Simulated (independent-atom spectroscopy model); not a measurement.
Calculated: angle-resolved photoelectron peak ratio of a uniform film on a substrate, with effective attenuation lengths from TPP-2M inelastic mean free paths (nominal band gaps) corrected for elastic scattering by the single-scattering albedo, Dirac-Hartree-Slater cross sections, magic-angle geometry in the dipole approximation. Angles are from the surface normal. Film TiO₂ (3.82 g/cm³) on InP (4.81 g/cm³), photon energy 1253.6 eV, peaks O 1s (film) and In 3d5/2 (substrate).

Attenuation lengths: 1.42 nm for the film peak in the film, 1.56 nm for the substrate peak in the film and 1.61 nm in the substrate.

Question: The model is R = R∞·[1 − exp(−d/(L_f cos θ))]/exp(−d/(L_s cos θ)), with L_f and L_s the lengths of the film and substrate peaks in the film, and R∞ = 0.5608 the ratio of the two bulk signals. How thick is the film?

| emission angle (°) | film/substrate ratio |
| --- | --- |
| 0 | 5.93 |
| 10 | 6.17 |
| 20 | 7.01 |
| 30 | 8.85 |
| 40 | 13.0 |
| 45 | 17.0 |
| 50 | 24.2 |
| 55 | 38.4 |

Answer: d = 3.8 nm. At normal emission 1 − exp(−d/L_f) = 0.931 and exp(−d/L_s) = 0.0881, which gives R ≈ 5.93.
